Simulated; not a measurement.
A starting guess for HgO:

```
CELL_PARAMETERS angstrom
      0.00000     2.47061     2.47061
      2.47061     0.00000     2.47061
      2.47061     2.47061     0.00000
ATOMIC_POSITIONS crystal
  O  0.75000 0.75000 0.75000
  Hg 0.00000 0.00000 0.00000
```

Question: What pressure does PBEsol in a plane-wave PAW code find here?

Answer: 20.7 GPa.

Question: Cell and atoms are relaxed under the start's symmetry. What changes?

Answer: The volume grows by 16.3 % and the energy changes by -137 meV/atom; space group F-43m. Structure at the end of this first relaxation, on a coarse k-mesh:
```
CELL_PARAMETERS angstrom
      0.00000     2.59812     2.59812
      2.59812     0.00000     2.59812
      2.59812     2.59812     0.00000
ATOMIC_POSITIONS crystal
  O  0.75000 0.75000 0.75000
  Hg 0.00000 0.00000 0.00000
```

The cell is a constructed one: a structure type filled with these elements; neither database checked (COD, Materials Project) lists it. COD files the formula under space group No. 44, 62, so this cell is another polymorph or a model. Whether it is the stable phase at ambient conditions was not checked. The PBEsol relaxation kept the symmetry of its start; its stability against distortions is not shown here. Scalar-relativistic: spin–orbit coupling is off unless named, which matters more the heavier the elements.

Potentials: the later of the program's two PAW sets.
